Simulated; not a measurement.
## LaGaAg: relaxation

Launch command:

```bash
dft run input.yaml --threads 2 --pin off --max-ram 3584MiB --backend cpu --events-out ev --progress --plain --runs-dir out
```

input.yaml:

```yaml
crystal:
  lattice:
    - [2.303553, 3.989872, 0.0]
    - [-2.303553, 3.989872, 0.0]
    - [0.0, 0.0, 7.980754]
  atoms:
    - { symbol: Ga, position: [0.3333, 0.3334, 0.4582] }
    - { symbol: Ga, position: [0.6666, 0.6667, 0.9582] }
    - { symbol: Ag, position: [0.3333, 0.3334, 0.0014] }
    - { symbol: Ag, position: [0.6666, 0.6667, 0.5014] }
    - { symbol: La, position: [0.0, 0.0, 0.25] }
    - { symbol: La, position: [0.0, 0.0, 0.75] }
  symmetry: { tolerance: 0.0003 }
kpoints:
  mp_grid: { grid: [9, 9, 5], shift: [0, 0, 0] }
magnetization:
  spin_polarized: false
scf:
  occupations: { method: fermi_dirac }
  lower_state_search: "off"
hamiltonian:
  pseudopotentials: { kind: paw }
  xc: pbe
basis:
  ecutwfc: 420
  fft_grid_basis: typed
relax:
  max_steps: 60
output:
  forces: true
  stress: true
  eigenvalues: true
  bader: true
  populations: true
  elf: true
  write_potential: true
  volumetric_format: npy
  dos:
    e_range: [-12, 8]
    de: 0.05
    projected: { site_lists: { Ag: [Ag], Ga: [Ga], La: [La] } }
  write_density: true
checkpoint:
  read: saved_state
```

Origin of the cell: a known structure type with other elements, at an estimated volume, so it need not be a known compound.

The smearing width isn't typed, so it takes its default of 0.1 eV.

The saved state is a converged single point of the same cell.

Steps:

```
step  ΔF (meV/atom)  max force component (eV/Å)  SCF iterations  step was
   1            0.0                       0.565               6  accepted
   2          -13.9                       0.156               6  accepted
   3          -15.5                       0.056               6  accepted
   4          -16.8                       0.005               8  accepted
   5          -16.8                       0.005               2  accepted
   6          -16.8                       0.003               6  accepted
   7          -16.8                       0.001               7  accepted
   8          -16.8                       0.000               6  accepted
```

Step 1, with forces in eV/Å:

```xyz
6
Lattice="2.304 3.990 0.000 -2.304 3.990 0.000 0.000 0.000 7.981" Properties=species:S:1:pos:R:3:forces:R:3 pbc="T T T" step=1
Ga    0.000    2.660    3.657    0.000    0.000    0.370
Ga    0.000    5.320    7.647    0.000    0.000    0.370
Ag    0.000    2.660    0.011    0.000    0.000    0.195
Ag    0.000    5.320    4.002    0.000    0.000    0.195
La    0.000    0.000    1.995    0.000    0.000   -0.565
La    0.000    0.000    5.986    0.000    0.000   -0.565
```

Step 2, with forces in eV/Å:

```xyz
6
Lattice="2.304 3.990 0.000 -2.304 3.990 0.000 0.000 0.000 7.981" Properties=species:S:1:pos:R:3:forces:R:3 pbc="T T T" step=2
Ga    0.000    2.660    3.745    0.000    0.000   -0.012
Ga    0.000    5.320    7.736    0.000    0.000   -0.012
Ag    0.000    2.660    0.046    0.000    0.000   -0.144
Ag    0.000    5.320    4.036    0.000    0.000   -0.144
La    0.000    0.000    1.872    0.000    0.000    0.156
La    0.000    0.000    5.863    0.000    0.000    0.156
```

Step 3, with forces in eV/Å:

```xyz
6
Lattice="2.304 3.990 0.000 -2.304 3.990 0.000 0.000 0.000 7.981" Properties=species:S:1:pos:R:3:forces:R:3 pbc="T T T" step=3
Ga    0.000    2.660    3.748    0.000    0.000    0.043
Ga    0.000    5.320    7.738    0.000    0.000    0.043
Ag    0.000    2.660    0.019    0.000    0.000   -0.056
Ag    0.000    5.320    4.010    0.000    0.000   -0.056
La    0.000    0.000    1.896    0.000    0.000    0.013
La    0.000    0.000    5.886    0.000    0.000    0.013
```

Step 8, with forces in eV/Å:

```xyz
6
Lattice="2.304 3.990 0.000 -2.304 3.990 0.000 0.000 0.000 7.981" Properties=species:S:1:pos:R:3:forces:R:3 pbc="T T T" step=8
Ga    0.000    2.660    3.875    0.000    0.000    0.000
Ga    0.000    5.320    7.865    0.000    0.000    0.000
Ag    0.000    2.660   -0.100    0.000    0.000    0.000
Ag    0.000    5.320    3.890    0.000    0.000    0.000
La    0.000    0.000    1.889    0.000    0.000    0.000
La    0.000    0.000    5.879    0.000    0.000    0.000
```

| Property | Result |
| --- | --- |
| Free energy lowered by | 16.8 meV/atom |
| Final pressure | 1.07 GPa |
| Relaxation steps listed | 8 |

Caveats: no spin-orbit coupling, though heavy elements are present; the SCF threshold is looser than advised for a stress; the relaxation held the start's symmetry, so the end may be a saddle point.

The run took 2.6 min on 2 threads of Intel(R) Xeon(R) Platinum 8375C CPU @ 2.90GHz (Ice Lake), with other jobs on the host, peak memory 0.66 GiB, from a saved density.
